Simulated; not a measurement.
AlCo3B:
```xyz
5
Lattice="3.7442 0.0000 0.0000 0.0000 3.7442 0.0000 0.0000 0.0000 3.7442" Properties=species:S:1:pos:R:3 pbc="T T T"
Al     0.0000     0.0000     0.0000
Co     0.0000     1.8721     1.8721
Co     1.8721     0.0000     1.8721
Co     1.8721     1.8721     0.0000
B      1.8721     1.8721     1.8721
```
The run is spin-polarised; directions of the spins, atom by atom: 0 ↑ ↑ ↑ 0.

This is the r²SCAN-relaxed structure.

**Question.** All from r²SCAN in a plane-wave PAW code, unless another level is named. Give the electronic character.

**Answer.** metallic (no gap).

**Question.** Next, the density of states at the Fermi level?

**Answer.** 0.52 states/eV per atom (mean over ±0.08 eV).

**Question.** Predict the formation energy from the elements (no fitted shifts).

**Answer.** -13 kJ/mol of atoms.

Space group Pm-3m (anti-perovskite). The start of the workflow was typed in or built on a structure type; neither database checked (COD, Materials Project) lists it. Its standing as an ambient phase is unchecked. The r²SCAN relaxation kept the symmetry of its start; whether a distortion lowers the energy is not shown. Magnetic state: ferromagnetic, chosen from 4 collinear starts compared on coarse meshes (ties went to the first, and starts can fall back to one state), not a proven ground state. The volume moved by -15 % from the start of the relaxation. Other orbital occupations within this spin state were not tried. The references are the lowest solids computed at this level, not always the standard phases.

Potentials: the later of the program's two PAW sets.
